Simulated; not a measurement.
SiO$_{2}$:
```yaml
crystal:
  lattice:
    - [0.00000, 3.73036, 3.73036]
    - [3.73036, 0.00000, 3.73036]
    - [3.73036, 3.73036, 0.00000]
  atoms:
    - { symbol: Si, position: [0.75000, 0.75000, 0.75000] }
    - { symbol: Si, position: [0.50000, 0.50000, 0.50000] }
    - { symbol: O, position: [0.62500, 0.62500, 0.12500] }
    - { symbol: O, position: [0.62500, 0.12500, 0.62500] }
    - { symbol: O, position: [0.62500, 0.62500, 0.62500] }
    - { symbol: O, position: [0.12500, 0.62500, 0.62500] }
```

Relaxed with PBE. Special points in fractions of this cell's reciprocal vectors: Γ (0.000, 0.000, 0.000); X (0.500, 0.000, 0.500); U (0.625, 0.250, 0.625); K (0.375, 0.375, 0.750); L (0.500, 0.500, 0.500); W (0.500, 0.250, 0.750).

**Question.** List the band energies nearest the valence-band maximum at these points for plane-wave PAW PBE.

**Answer.** In eV from the valence-band maximum; about four levels below and three above (degenerate sets whole), none deeper than 8.9 eV; points with the same levels are listed once.

```json
[
 {"k": "Γ", "below": "-2.01 -2.01 -2.01 -0.01 -0.01 -0.01", "above": "5.37 8.54 8.63 8.63 8.63"},
 {"k": "X", "below": "-1.38 -1.38 -0.64 -0.64", "above": "8.24 8.24 10.30 10.30"},
 {"k": "U", "below": "-1.55 -1.18 -1.09 -0.48", "above": "8.47 8.56 8.87"},
 {"k": "L", "below": "-1.94 -1.94 -0.96 -0.96 0.00", "above": "7.46 8.08 8.55"},
 {"k": "W", "below": "-1.39 -1.39 -0.78 -0.78", "above": "8.69 8.69 9.20 9.20"}
]
```

Space group Fd-3m. This is a known high-temperature phase of the composition, computed here at zero pressure and temperature. Symmetry was held in the PBE relaxation; whether a distortion lowers the energy is not shown.

Potentials: the later of the program's two PAW sets.
